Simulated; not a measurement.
Consider the following.

GeO$_{2}$:
Space group P4₂/mnm (No. 136); a = 4.428 Å, b = 4.428 Å, c = 2.884 Å, α = 90.00°, β = 90.00°, γ = 90.00°

| atom | site | symmetry | x | y | z |
|---|---|---|---|---|---|
| Ge | 2a | m.mm | 0.0000 | 0.0000 | 0.0000 |
| O | 4f | m.2m | 0.3063 | 0.3063 | 0.0000 |

This is the PBEsol-relaxed structure.

All from PBEsol in a plane-wave PAW code, unless another level is named. Give the band gap.

1.56 eV (direct).

Predict the hole effective mass with spin–orbit coupling.

1.1, 1.1, 1.8 mₑ (principal values).

Space group P4_2/mnm (rutile). Symmetry was held in the PBEsol relaxation; phonons on a q-mesh show no instability. Scalar-relativistic: spin–orbit coupling is off unless named, which matters more the heavier the elements.

Potentials: the earlier of the program's two PAW sets. The files were generated under PBE; for other functionals the program regenerates the frozen cores, and for LDA and PBEsol the local potential too.
